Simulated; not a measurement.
**MgCdO₂: computed property card**

MgCdO2:
```
CELL_PARAMETERS angstrom
      3.43668     0.00000     0.00000
     -1.71834     2.97625     0.00000
      0.00000     0.00000     5.66514
ATOMIC_POSITIONS crystal
  Cd 0.33333 0.66667 0.01178
  O  0.33333 0.66667 0.40505
  Mg 0.66667 0.33333 0.50266
  O  0.66667 0.33333 0.85051
```

Space group P3m1 (No. 156); conventional cell a = b = 3.4367 Å, c = 5.6651 Å, α = β = 90.00°, γ = 120.00°.

Method: plane-wave PAW PBE. Structure relaxed to zero pressure with the same functional. Other levels are named where they apply.

**Cell and energy**

| Property | Result |
|---|---|
| Volume per atom | 14.49 Å³ |
| Density | 4.83 g/cm³ |
| Formation energy from the elements (no fitted shifts) | -1.75 eV/atom |

**Electronic structure**

| Property | Result |
|---|---|
| Band gap | 0.84 eV (direct) |
| Valence-band maximum | at Γ |
| Conduction-band minimum | at Γ |
| Electron effective mass | 0.20 mₑ (isotropic) |
| Electron effective mass with spin–orbit coupling | 0.20 mₑ (isotropic) |
| Hole effective mass, band 1 of 2 at the edge | 3.1 along x, 10 along z (mₑ) |
| Hole effective mass, band 2 of 2 at the edge | 0.25 along x, 10 along z (mₑ) |
| Hole effective mass with spin–orbit coupling | 0.50, 0.50, 10 mₑ (principal values) |
| Gap with spin–orbit coupling | 0.83 eV |

**Mechanics**

| Quantity | Result |
|---|---|
| Bulk modulus (Birch–Murnaghan fit) | 97.5 GPa |
| Pressure derivative B′ | 3.9 |

The start of the workflow was typed in or built on a structure type; neither database checked (COD, Materials Project) lists it. Whether it is the stable phase at ambient conditions was not checked. The cell was relaxed with PBE under the symmetry of its start; its stability against distortions is not shown here. The references are the lowest solids computed at this level, not always the standard phases (solids in place of the gases). Spin–orbit coupling is left out wherever it is not named.

Potentials: the earlier of the program's two PAW sets.
